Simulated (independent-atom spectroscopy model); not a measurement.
Model calculation of the specular X-ray reflectivity by Parratt recursion with Névot-Croce roughness and Henke factors; no beam divergence or background; θ is the grazing angle of incidence, not 2θ. Photon energy 17479.3 eV (λ = 0.7093 Å).

Question: A film of HfN lies on Si (density 2.33 g/cm³, roughness 0.57 nm). What thickness, density and surface roughness give this curve?

| θ (°) | log₁₀ R |
| --- | --- |
| 0.07 | -0.02 |
| 0.09 | -0.03 |
| 0.11 | -0.04 |
| 0.13 | -0.05 |
| 0.15 | -0.07 |
| 0.17 | -0.09 |
| 0.19 | -0.12 |
| 0.21 | -0.20 |
| 0.23 | -0.55 |
| 0.25 | -0.90 |
| 0.27 | -0.96 |
| 0.29 | -1.78 |
| 0.31 | -1.46 |
| 0.33 | -1.40 |
| 0.35 | -1.94 |
| 0.37 | -2.41 |
| 0.39 | -1.87 |
| 0.41 | -1.91 |
| 0.43 | -2.45 |
| 0.45 | -2.93 |
| 0.47 | -2.34 |
| 0.49 | -2.29 |
| 0.51 | -2.68 |
| 0.53 | -3.44 |
| 0.55 | -2.86 |
| 0.57 | -2.64 |
| 0.59 | -2.84 |
| 0.61 | -3.50 |
| 0.63 | -3.49 |
| 0.65 | -3.05 |
| 0.67 | -3.05 |
| 0.69 | -3.44 |
| 0.71 | -4.06 |
| 0.73 | -3.57 |
| 0.75 | -3.35 |
| 0.77 | -3.51 |
| 0.79 | -4.03 |
| 0.81 | -4.20 |
| 0.83 | -3.77 |
| 0.85 | -3.71 |

Answer: The curve was made with thickness 21.1 nm, density 13.37 g/cm³ and roughness 0.41 nm. In a fit the fringe spacing fixes the thickness, the fringe contrast, and the critical angle where the film's is the higher one, the density, and the decay at high angle the roughness. Three successive clear minima on this grid, from 0.61° to 0.81°, give λ/(2Δsin θ) ≈ 20 nm without a refraction correction.
